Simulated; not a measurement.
PbI2 (CdI2 type, P-3m1) under volume change, plane-wave PAW LDA, shape and atoms relaxed at each volume.

| V (Å³/atom) | E − E(relaxed) (meV/atom) | P (GPa) | gap on the k-mesh (eV) |
|---|---|---|---|
| 35.603 | 22.1 | 2.30 | 1.71 |
| 36.777 | 9.0 | 1.34 | 1.77 |
| 37.951 | 2.0 | 0.58 | 1.84 |
| 39.125 | 0.0 | 0.00 | 1.90 |
| 40.298 | … | … | … |
| 41.472 | … | … | … |
| 42.646 | 11.6 | -0.89 | 2.13 |

Question: What belongs in the gaps?

Answer: 
- 40.298, E − E(relaxed) (meV/atom): 1.6
- 40.298, P (GPa): -0.44
- 40.298, gap on the k-mesh (eV): 1.97
- 41.472, E − E(relaxed) (meV/atom): 5.9
- 41.472, P (GPa): -0.70
- 41.472, gap on the k-mesh (eV): 2.05

Question: What does a third-order Birch–Murnaghan fit give for V₀, B₀ and B′?

Answer: V₀ = 39.14 Å³/atom, B₀ = 16.0 GPa, B′ = 9.3.

Question: How does the gap respond to pressure near equilibrium?

Answer: dE_g/d ln V ≈ 2.3 eV, so dE_g/dP = −(dE_g/d ln V)/B₀ ≈ -150 meV/GPa (for the gap sampled on this mesh).

Symmetry was held in the LDA relaxation. A crystal of weakly bound layers computed without a dispersion correction: the cell and the soft elastic constants depend strongly on that. Scalar-relativistic: spin–orbit coupling is off unless named, which matters more the heavier the elements.

Potentials: the later of the program's two PAW sets.
